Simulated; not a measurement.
Metals for microwave surfaces, plasmonics and heat sinking

Surface loss at microwave frequencies, Drude damping in the near infrared and electronic heat conduction all follow from the resistivity and the plasma energy of a metal.

The yardstick is bcc W. Frequency 30 GHz, photon energy 1.2 eV, T = 300 K, Lorenz number 2.44×10⁻⁸ WΩ/K². All rows are cubic metals, run without spin polarisation.

Computed with a plane-wave PAW program. resistivity, plasma energy, N(E_F): PBEsol, Boltzmann equation with harmonic phonons, 300 K, mean over directions.

Model: R_s = √(πfμ₀ρ) = 6.283 mΩ × √(f ρ); ħγ = ħε₀ω_p²ρ = 0.1345 meV × (ħω_p)² ρ; quality = ω/γ; κ_e = L₀T/ρ = 732/ρ.

```tsv
crystal	ρ (μΩ·cm)	ħω_p (eV)	N(E_F) (states/eV/atom)	surface resistance (mΩ)	damping ħγ (meV)	Drude quality	electronic κ (W/(m·K))
ScRh3B (cubic perovskite)	25	3.8	0.68	170	48.6	25	29
LuRh3B (cubic perovskite)	22	3.8	0.72	160	42.7	28	33
LaRh2 (Fd-3m, cF24)	28	3.5	0.43	180	46.1	26	26
YRh3B (cubic perovskite)	21	3.8	0.75	160	40.8	29	35
fcc Rh	4.3	10.1	1.23	71	59.0	20	170
LiHg (CsCl type)	8.8	8.4	0.30	100	83.5	14	83
bcc W, reference	5.1	7.9	0.44	78	42.8	28	140
```

Not checked to be the ambient phase: ScRh3B (cubic perovskite); LuRh3B (cubic perovskite); LaRh2 (Fd-3m, cF24); YRh3B (cubic perovskite); LiHg (CsCl type). Spin–orbit coupling is left out unless named.

The steps for YRh3B (cubic perovskite):

1. R_s = 6.283 × √(30 × 21) = 160 mΩ
2. ħγ = 0.1345 × 3.8² × 21 = 40.8 meV
3. Drude quality: 1200/40.8 = 29
4. κ_e = 732/21 = 35 W/(m·K)

By Drude quality (highest first): YRh3B (cubic perovskite) (29 ± 5.5) ≈ LuRh3B (cubic perovskite) (28 ± 5.3) ≈ bcc W (28 ± 5.3) ≈ LaRh2 (Fd-3m, cF24) (26 ± 4.9) ≈ ScRh3B (cubic perovskite) (25 ± 4.7) ≈ fcc Rh (20 ± 3.8), LiHg (CsCl type) (14 ± 2.7). The ± follows from allowances picked for this note (resistivity 12 %, plasma energy 4 %, 12 % for the model), carried to first order and added in quadrature; ≈ joins neighbours closer than their two ± added in quadrature. 0 of the 6 others clearly beat the reference on this figure.

The usual expectation is that resistivity rises with N(E_F) (a high density of slow d states gives more final states to scatter into without carrying much current). These rows show no clear trend either way (rank correlation −0.32 over 7 rows); without fcc Rh it is 0.09.

Only phonon scattering is included, so films lose more. Interband absorption, often the larger optical loss, is outside the Drude quality. Resistivities move by up to 12 % from half the mesh. The rows are a sample of cubic metals; oxides, V to Ni (no spin in these runs) and Tl, Pb, Bi were not drawn. Limits of the draw: cubic metals without O, V to Ni, Tl, Pb or Bi. As a rule kept out of such tables: 4f compounds, open-shell compounds run without a Hubbard term, cells found unstable in the tests at hand, cells close to a higher symmetry, and runs set to a pressure or over 12 % in volume from the crystal's fullest run.
